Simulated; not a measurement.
Input:

Input:
```yaml
crystal:
  lattice:
    - [4.4211724257, 6.2592136692, 0.0]
    - [-4.4211724257, 6.2592136692, 0.0]
    - [-0.0104255551, 0.0, 8.8436510835]
  atoms:
    - { symbol: In, position: [0.489666513, 0.489666513, 0.0] }
    - { symbol: In, position: [0.0097488193, 0.0097488193, 0.5] }
    - { symbol: In, position: [0.4996182239, 0.4996182239, 0.5] }
    - { symbol: In, position: [0.0116682283, 0.4879712431, 0.2414543784] }
    - { symbol: In, position: [0.4879712431, 0.0116682283, 0.7585456216] }
    - { symbol: Cu, position: [0.0007576687, 0.0007576687, 0.0] }
    - { symbol: Te, position: [0.6426704968, 0.1052495853, 0.0193160156] }
    - { symbol: Te, position: [0.1052495853, 0.6426704968, 0.9806839844] }
    - { symbol: Te, position: [0.1107386298, 0.614783579, 0.5232981909] }
    - { symbol: Te, position: [0.614783579, 0.1107386298, 0.4767018091] }
    - { symbol: Te, position: [0.1027554305, 0.1505130776, 0.7676748894] }
    - { symbol: Te, position: [0.1505130776, 0.1027554305, 0.2323251106] }
    - { symbol: Te, position: [0.6161955843, 0.6576629204, 0.2476372195] }
    - { symbol: Te, position: [0.6576629204, 0.6161955843, 0.7523627805] }
kpoints:
  mp_grid: { grid: [4, 4, 3] }
hamiltonian:
  xc: r2scan
  pseudopotentials: { kind: paw }
scf:
  occupations: { method: gaussian, width: 0.01 }
relax:
  f_tol: 0.01
  max_steps: 60
  cell: { stress_tol: 0.008 }
output: { eigenvalues: true }
```

Output (shortened):

```
Pseudopotential: In, paw, valence charge 13
Pseudopotential: Cu, paw, valence charge 19
Pseudopotential: Te, paw, valence charge 16
Functional definition: r2SCAN
Crystal: 14 atoms, lattice volume = 489.462 Å³
Basis set: ecut = 500 eV, 12361 PW (Γ), exchange–correlation on 240×240×288 points (64 copies of the dense FFT grid, shifted against one another)
Bands: 128, of which v1, the nominal top of the filled ones, is band 106 counted from 1 (105 counted from 0)
Symmetry: 2 space group operations
Space group: C2 (ITA 5), of the structure as read, at distance tolerance 7.9e-5 Å
k-points: 17 of 48 (time reversal used)
SCF 1 converged in 9 iterations: F = -90655.013447 eV  dr2 = 1.77e-8
relax step   1: F+E_penalty+E_count = -90655.01344694 eV  Δ(F+E_penalty+E_count) = +0.000e0 eV  max|allowed force component| = 1.082e-2 eV/Å  Δτ_max = 0.0000 Å  P = +0.005 GPa  Ω = 489.462 Å³  (9 SCF iters, dr2 threshold 1.00e-7 eV, accepted)
Crystal: 14 atoms, lattice volume = 489.642 Å³
Basis set: ecut = 500 eV, 12363 PW (Γ), exchange–correlation on 240×240×288 points (64 copies of the dense FFT grid, shifted against one another)
SCF 2 converged in 7 iterations: F = -90655.013439 eV  dr2 = 1.24e-9
relax step   2: F+E_penalty+E_count = -90655.01343862 eV  Δ(F+E_penalty+E_count) = +8.319e-6 eV  max|allowed force component| = 5.242e-3 eV/Å  Δτ_max = 0.0019 Å  P = -0.005 GPa  Ω = 489.642 Å³  energy of the carried Pulay correction = -1.859e-5 eV  (7 SCF …
Crystal: 14 atoms, lattice volume = 489.568 Å³
SCF 3 converged in 8 iterations: F = -90655.013457 eV  dr2 = 7.52e-12
relax step   3: F+E_penalty+E_count = -90655.01345724 eV  Δ(F+E_penalty+E_count) = -1.862e-5 eV  max|allowed force component| = 2.632e-3 eV/Å  Δτ_max = 0.0008 Å  P = -0.001 GPa  Ω = 489.568 Å³  energy of the carried Pulay correction = -1.095e-5 eV  (8 SCF …
Crystal: 14 atoms, lattice volume = 489.568 Å³
SCF 4 converged in 6 iterations: F = -90655.013470 eV  dr2 = 3.53e-13
relax step   4: F+E_penalty+E_count = -90655.01347017 eV  Δ(F+E_penalty+E_count) = -1.293e-5 eV  max|allowed force component| = 2.632e-3 eV/Å  Δτ_max = 0.0000 Å  P = -0.001 GPa  Ω = 489.568 Å³  stress off target by 1.82e-3 GPa  SCF on the basis re-selected at …
SCF converged after 6 iterations
Free energy (F): -90655.013470 eV
Harris-Foulkes:  -90655.013470 eV  (|F-HF|=0.00e0)
Internal energy: -90655.013470 eV  (E = F + TS)
E sigma→0 (E₀):  -90655.013470 eV
Fermi energy:    7.171867 eV
--- Per-component energies (eV) ---
  E_band       = -3298.008731
  E_kinetic    = 2951.148058
  E_local      = -25003.985517  (includes V_loc(G=0)·N_el)
  E_nonlocal   = -236.949165
  E_hartree    = 12821.722080
  E_xc         = -2003.341147
  E_vxc        = -1541.780943  (∫ρ·V_xc dr)
  E_paw        = -60105.036433  (= ΣΔE_a)
  E_vpaw       = -5209.816404  (= ΣTr[D̂ρ^β])
  E_aug_tail   = -0.000113  (compensation charges beyond the density's cutoff)
  E_vtau       = 99.931168  (kinetic-family band-sum trace: ∫τ·v_τ [+ j·A + Jᵃ·Aᵃ] dr)
  E_ewald      = -19085.376700
  E_core_change = 6.805465  (= ΣΔE_core)
  E_smearing   =  0.000000  (= −TS)
  E_closure    = 0.000000  (closes the sum)
  Σ components = -90655.013470   (vs F -90655.013470, Δ=0.00e0)
--- Forces (eV/Å), atoms counted from 1 ---
  atom   1  In     0.00000000    -0.00098755     0.00000000
  atom   2  In     0.00000000     0.00083940     0.00000000
  atom   3  In     0.00000000    -0.00013414     0.00000000
  atom   4  In     0.00046473    -0.00032591    -0.00018745
  atom   5  In    -0.00046473    -0.00032591     0.00018745
  atom   6  Cu     0.00000000     0.00263181     0.00000000
  atom   7  Te    -0.00031326    -0.00031733    -0.00021891
  atom   8  Te     0.00031326    -0.00031733     0.00021891
  atom   9  Te    -0.00028005    -0.00011294    -0.00015685
  atom  10  Te     0.00028005    -0.00011294     0.00015685
  atom  11  Te     0.00008733    -0.00058590    -0.00000689
  atom  12  Te    -0.00008733    -0.00058590     0.00000689
  atom  13  Te    -0.00033174     0.00016733     0.00004463
  atom  14  Te     0.00033174     0.00016733    -0.00004463
  max |Σ_I F_I| component: 7.21e-9 eV/Å
--- Stress (GPa, compression-positive) ---
       -0.000321       0.000000      -0.000118
        0.000000      -0.001444       0.000000
       -0.000118       0.000000      -0.001811
  P = ⅓ Tr σ = -0.0012 GPa (-0.012 kbar)
--- Band table (eV; the first three rows and the last of 17) ---
  k-point 0: bands = ["-108.3561", "-64.2330", "-64.1917", "-64.1870", "-30.7596", "-30.7593", "-30.7554", "-30.7547", "-30.7426", "-30.7423", "-30.7372", "-30.7366", "-30.6911", "-30.6911", "-30.6792", "-30.6792", "-30.6693", "-30.6693", "-30.6622", …
  k-point 1: bands = ["-108.3561", "-64.2330", "-64.1917", "-64.1870", "-30.7595", "-30.7594", "-30.7553", "-30.7549", "-30.7426", "-30.7423", "-30.7372", "-30.7366", "-30.6911", "-30.6911", "-30.6792", "-30.6792", "-30.6693", "-30.6693", "-30.6622", …
  k-point 2: bands = ["-108.3561", "-64.2330", "-64.1917", "-64.1870", "-30.7596", "-30.7593", "-30.7554", "-30.7547", "-30.7426", "-30.7423", "-30.7371", "-30.7367", "-30.6911", "-30.6911", "-30.6792", "-30.6792", "-30.6693", "-30.6693", "-30.6623", …
  k-point 16: bands = ["-108.3561", "-64.2330", "-64.1917", "-64.1870", "-30.7595", "-30.7594", "-30.7553", "-30.7549", "-30.7426", "-30.7423", "-30.7372", "-30.7366", "-30.6911", "-30.6911", "-30.6793", "-30.6792", "-30.6693", "-30.6693", "-30.6622", …
--- Relaxed structure (3 steps of the walk, 3 accepted, 1 SCFs on fresh bases) ---
  F+E_penalty+E_count = -90655.01347017 eV   max|allowed force component| = 2.632e-3 eV/Å   (the final SCF, on the basis selected at the relaxed cell)
  cell:  # Å, volume = 489.5682 Å³
    - [4.421889791349855, 6.259151617722697, 6.261183303683614e-5]
    - [-4.421889791349855, 6.259151617722697, -6.261183303683614e-5]
    - [-0.010302004553364115, 0.0, 8.844226260179116]
  atoms:
    - { symbol: In, position: [0.4896298317510219, 0.4896298317510219, 0.0] }
    - { symbol: In, position: [0.009716960391725685, 0.009716960391725685, 0.5] }
    - { symbol: In, position: [0.4995529302851142, 0.49955293028511416, 0.5] }
    - { symbol: In, position: [0.011530518952687053, 0.4881370686515669, 0.24138863152482493] }
    - { symbol: In, position: [0.4881370686515669, 0.011530518952687011, 0.7586113684751752] }
    - { symbol: Cu, position: [0.0009408834873586978, 0.0009408834873586978, 0.0] }
    - { symbol: Te, position: [0.6426873076773055, 0.10524834607459592, 0.019380293252504694] }
    - { symbol: Te, position: [0.1052483460745959, 0.6426873076773055, 0.9806197067474952] }
    - { symbol: Te, position: [0.11070448536267279, 0.6147784190317078, 0.5232600764735106] }
    - { symbol: Te, position: [0.6147784190317078, 0.11070448536267279, 0.4767399235264893] }
    - { symbol: Te, position: [0.1029174996349916, 0.15041943323365703, 0.7676718301816658] }
    - { symbol: Te, position: [0.15041943323365703, 0.1029174996349916, 0.23232816981833415] }
    - { symbol: Te, position: [0.6161092207181336, 0.6576270947474616, 0.24764216720734622] }
    - { symbol: Te, position: [0.6576270947474616, 0.6161092207181336, 0.7523578327926539] }
```

Cost: about 16 core-minutes (a rough figure) on shared cores.

The workflow started from a Materials Project entry (that database holds measured and hypothetical structures alike); the Crystallography Open Database copy checked does not list it. Whether it is the stable phase at ambient conditions was not checked. The cell was relaxed with r²SCAN under the symmetry of its start; its stability against distortions is not shown here. The run is not spin-polarised. Scalar-relativistic: spin–orbit coupling is off unless named, which matters more the heavier the elements.

Potentials: the later of the program's two PAW sets.

The program is a plane-wave DFT code.
